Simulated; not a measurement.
## ThS (antiNiAs structure)

Level of theory: DFT, PBEsol, scalar-relativistic, no spin polarisation; plane waves to 420 eV with PAW datasets, Γ-centred 10×10×4 mesh, 0.05 eV Gaussian smearing. The datasets are the program's generated set soft_2.

```cif
data_structure
_symmetry_space_group_name_H-M 'P6_3/mmc'
_symmetry_Int_Tables_number 194
_cell_length_a 3.8420
_cell_length_b 3.8420
_cell_length_c 7.1516
_cell_angle_alpha 90.000
_cell_angle_beta 90.000
_cell_angle_gamma 120.000
_cell_volume 91.42
loop_
_atom_site_label
_atom_site_type_symbol
_atom_site_symmetry_multiplicity
_atom_site_Wyckoff_symbol
_atom_site_fract_x
_atom_site_fract_y
_atom_site_fract_z
_atom_site_occupancy
Th1 Th 2 c 0.33333 0.66667 0.25000 1
S1 S 2 a 0.00000 0.00000 0.00000 1
```

This is a trial structure; measured cells of the compound in the Crystallography Open Database are in space group Fm-3m (rock salt).

Which orbitals carry the states at the Fermi level, and how many states are there?

Within 0.1 eV of it: Th 5f 45 %, Th 6d 41 % (shares among the projected shells). The density of states at the Fermi level is about 2.7 states/eV per cell, averaged over 0.3 eV.

Density of states (tetrahedra, averaged over 0.3 eV; states/eV per cell of 4 atoms; energy in eV from the Fermi level; projections on Löwdin-orthogonalised atomic orbitals, summed over sites):

```
    E  total  Th 5f  Th 6d  S 3p  Th 7s  Th 6p
-6.70    0.8    0.0    0.2   0.4    0.1    0.0
-6.40    2.3    0.1    0.5   1.3    0.3    0.0
-6.10    3.0    0.1    0.7   1.8    0.3    0.1
-5.80    2.5    0.1    0.5   1.5    0.2    0.1
-5.50    4.0    0.1    1.0   2.5    0.2    0.1
-5.20    6.1    0.1    1.7   3.8    0.1    0.3
-4.90    6.0    0.2    1.4   3.9    0.1    0.3
-4.60    4.8    0.3    0.9   3.4    0.0    0.1
-4.30    5.1    0.3    0.8   3.7    0.0    0.2
-4.00    5.0    0.4    0.4   3.9    0.0    0.3
-3.70    0.6    0.1    0.0   0.4    0.0    0.0
-3.40    0.0    0.0    0.0   0.0    0.0    0.0
-3.10    0.0    0.0    0.0   0.0    0.0    0.0
-2.80    0.0    0.0    0.0   0.0    0.0    0.0
-2.50    0.0    0.0    0.0   0.0    0.0    0.0
-2.20    0.1    0.0    0.1   0.0    0.0    0.0
-1.90    0.6    0.0    0.5   0.0    0.0    0.0
-1.60    1.4    0.1    1.1   0.1    0.0    0.0
-1.30    1.9    0.2    1.5   0.1    0.1    0.0
-1.00    2.0    0.3    1.4   0.1    0.1    0.0
-0.70    2.3    0.5    1.4   0.1    0.1    0.0
-0.40    2.7    0.8    1.4   0.2    0.1    0.0
-0.10    2.6    1.1    1.0   0.1    0.1    0.0
 0.20    2.7    1.1    1.1   0.1    0.1    0.0
 0.50    3.1    1.5    1.2   0.1    0.1    0.0
 0.80    6.0    3.3    1.9   0.2    0.2    0.0
 1.10    7.1    4.6    1.7   0.2    0.2    0.0
 1.40    9.9    7.9    1.3   0.1    0.1    0.0
 1.70   11.5    9.2    1.7   0.1    0.1    0.0
 2.00   11.9   10.4    1.0   0.2    0.1    0.0
 2.30   17.3   16.0    0.9   0.2    0.1    0.0
 2.60   10.8    8.9    1.4   0.3    0.1    0.0
 2.90   14.5   11.1    2.5   0.6    0.1    0.0
```

A formal count (Th⁴⁺, S²⁻) leaves 2 electrons a formula unit beyond the anions' closed shells. They go into the bands above the anion p states, which fits the metal found.

No spin–orbit coupling, a notable omission for heavy elements.

Timing: a run of the PBEsol single point behind this (4 atoms in its input) needed 8 s of wall time on 4 threads of Arm Neoverse V2. The command was `dft run input.yaml --threads 4 --pin off --max-ram 4096MiB --backend cpu --events-out ev --progress --plain --runs-dir out`. The host was shared, and the program was a development build.
